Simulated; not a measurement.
According to the unnamed program at the r²SCAN+D4 level (PAW), TaS₂ in the CdI2 type structure (P-3m1) relaxes to a = 3.371 Å, c = 6.014 Å. Ta has 6 nearest neighbours from 2.47 Å (octahedral); S has 3 nearest neighbours from 2.47 Å (trigonal pyramidal). Against the elements it lies at -1.20 eV/atom, with no fitted shifts.

Electronic character: metallic (no gap). Gap from r²SCAN+D4 with spin–orbit coupling: none (metallic).

An equation-of-state fit gives a bulk modulus of 31.4 GPa. The relaxed-ion elastic constants in GPa are C11 = 173, C12 = 38.0, C13 = 9.5, C14 = -4.9, C33 = 39.0, C44 = 12.0. The elastic constants imply a Debye temperature near 256 K. The highest mode at Γ lies at 377 cm⁻¹. Bader charges are Ta +1.97, S -0.99 e.

This is a known high-temperature phase of the composition, computed here at zero pressure and temperature. The cell was relaxed with r²SCAN+D4 under the symmetry of its start; its stability against distortions is not shown here. No spin polarisation was allowed. With an odd number of electrons in the cell and no spin polarisation, the count alone makes it a metal. As this level gives no gap, shear constants depend on the k-mesh and smearing (Fermi–Dirac, 0.1 eV here). As this level gives no gap, phonon frequencies hold no LO–TO term and depend on the k-mesh and smearing (Fermi–Dirac, 0.1 eV here). The references are the lowest solids computed at this level, not always the standard phases. Scalar-relativistic: spin–orbit coupling is off unless named, which matters more the heavier the elements.

Potentials: the earlier of the program's two PAW sets. The files were generated under PBE; for other functionals the program regenerates the frozen cores, and for LDA and PBEsol the local potential too.
